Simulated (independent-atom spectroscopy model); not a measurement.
# Angle-resolved photoemission from 0.62 nm GaP on Si

Simulated: angle-resolved photoelectron peak ratio of a uniform film on a substrate, with effective attenuation lengths from TPP-2M inelastic mean free paths (nominal band gaps) corrected for elastic scattering by the single-scattering albedo, Dirac-Hartree-Slater cross sections, magic-angle geometry in the dipole approximation. Angles are from the surface normal. Film GaP (4.14 g/cm³) on Si (2.33 g/cm³), photon energy 1486.7 eV, peaks Ga 2p3/2 (film) and Si 2s (substrate).

Attenuation lengths: 0.851 nm for the film peak in the film, 2.43 nm for the substrate peak in the film and 2.75 nm in the substrate.

The ratio is R = R∞·[1 − exp(−d/(L_f cos θ))]/exp(−d/(L_s cos θ)), with L_f and L_s the first two lengths and R∞ = 3.419 the ratio of the bulk signals, which holds the third.

```tsv
emission angle (°)	film/substrate ratio
0	2.28
10	2.31
20	2.42
30	2.61
40	2.93
45	3.15
50	3.45
55	3.83
```
